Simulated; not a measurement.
Monolayer NbP$_{4}$Si$_{2}$ (MA2Z4 (prismatic core, outer Z over the empty site)-type, P-6m2 in the vacuum cell, 7 atoms) under equal strain ε along x and y, atoms relaxed, plane-wave PAW PBE. Strained cells keep size and symmetry, so buckling is not allowed; words on stability below refer to the unstrained layer.

| ε (%) | tension xx (N/m) |
|---|---|
| -4 | -9.04 |
| -2 | -5.06 |
| 0 | 0.00 |
| 2 | 4.56 |
| 4 | ? |

### Question
Fit a parabola to the four shown tensions by least squares and predict the withheld one. Does the run follow it?

### Answer
A parabola gives σ = -0.24 + 236.5ε + (362)ε² N/m, whose slope estimates C11 + C12. At ε = 0.04 that is 9.80 N/m. The run itself gave 8.61 N/m, so the parabola fails here: the small change in tension between -4 and -2 % bends it upwards, while the layer softens under tension.

The layer was typed in or built on a layer type; whether it exists free-standing was not checked. The cell was relaxed with PBE under the symmetry of its start; its stability against distortions is not shown here. The workflow began spin-polarised and lost its moments. The cell computed holds one Nb atom, so no antiferromagnetic order between Nb atoms was within reach.

Potentials: the later of the program's two PAW sets.
